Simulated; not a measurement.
Data:

CdHgSe$_{2}$:
```cif
data_CdHgSe2
_chemical_formula_sum 'Cd1 Hg1 Se2'
_space_group_name_H-M_alt 'P-4m2'
_space_group_IT_number 115
_space_group_name_Hall 'P -4 -2'
_cell_length_a 4.36080
_cell_length_b 4.36080
_cell_length_c 6.14060
_cell_angle_alpha 90.000
_cell_angle_beta 90.000
_cell_angle_gamma 90.000
loop_
_atom_site_label
_atom_site_type_symbol
_atom_site_symmetry_multiplicity
_atom_site_Wyckoff_symbol
_atom_site_fract_x
_atom_site_fract_y
_atom_site_fract_z
_atom_site_occupancy
Cd1 Cd 1 c 0.50000 0.50000 0.50000 1
Hg1 Hg 1 a 0.00000 0.00000 0.00000 1
Se1 Se 2 g 0.00000 0.50000 0.25304 1
```

This is the r²SCAN-relaxed structure.

Task: All from the unnamed program at the r²SCAN level (PAW), unless another level is named. Predict the Bader charges.

Result: Cd +0.81, Hg +0.45, Se -0.63 e.

The workflow started from a Materials Project entry (that database holds measured and hypothetical structures alike); the Crystallography Open Database copy checked does not list it. With Cd and Hg taken as one species the cell has the higher symmetry F-43m, so it may be an ordered model of a mixed-site phase. Its standing as an ambient phase is unchecked. The r²SCAN relaxation kept the symmetry of its start; whether a distortion lowers the energy is not shown. Spin–orbit coupling is left out wherever it is not named.

Potentials: the later of the program's two PAW sets.
